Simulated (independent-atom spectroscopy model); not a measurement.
Model calculation of the specular X-ray reflectivity by Parratt recursion with Névot-Croce roughness and Henke factors; no beam divergence or background; θ is the grazing angle of incidence, not 2θ. Photon energy 8047.8 eV (λ = 1.5406 Å).

Question: A film of Ag lies on MgO (density 3.58 g/cm³, roughness 0.91 nm). What thickness, density and surface roughness give this curve?

| θ (°) | log₁₀ R |
| --- | --- |
| 0.08 | -0.02 |
| 0.11 | -0.02 |
| 0.14 | -0.03 |
| 0.17 | -0.04 |
| 0.2 | -0.04 |
| 0.23 | -0.05 |
| 0.26 | -0.06 |
| 0.29 | -0.08 |
| 0.32 | -0.10 |
| 0.35 | -0.13 |
| 0.38 | -0.19 |
| 0.41 | -0.37 |
| 0.44 | -0.66 |
| 0.47 | -1.03 |
| 0.5 | -1.06 |
| 0.53 | -1.29 |
| 0.56 | -1.58 |
| 0.59 | -1.42 |
| 0.62 | -1.73 |
| 0.65 | -1.96 |
| 0.68 | -1.75 |
| 0.71 | -1.95 |
| 0.74 | -2.31 |
| 0.77 | -2.09 |
| 0.8 | -2.11 |
| 0.83 | -2.47 |
| 0.86 | -2.49 |
| 0.89 | -2.32 |
| 0.92 | -2.48 |
| 0.95 | -2.79 |
| 0.98 | -2.64 |
| 1.01 | -2.58 |
| 1.04 | -2.80 |
| 1.07 | -2.98 |
| 1.1 | -2.82 |
| 1.13 | -2.83 |
| 1.16 | -3.06 |
| 1.19 | -3.14 |
| 1.22 | -3.01 |
| 1.25 | -3.06 |
| 1.28 | -3.26 |
| 1.31 | -3.29 |
| 1.34 | -3.20 |
| 1.37 | -3.26 |
| 1.4 | -3.42 |
| 1.43 | -3.43 |
| 1.46 | -3.37 |
| 1.49 | -3.44 |
| 1.52 | -3.57 |
| 1.55 | -3.57 |

Answer: The curve was made with thickness 36 nm, density 9.09 g/cm³ and roughness 0.18 nm. In a fit the fringe spacing fixes the thickness, the fringe contrast, and the critical angle where the film's is the higher one, the density, and the decay at high angle the roughness. Three successive clear minima on this grid, from 1.19° to 1.43°, give λ/(2Δsin θ) ≈ 37 nm without a refraction correction.
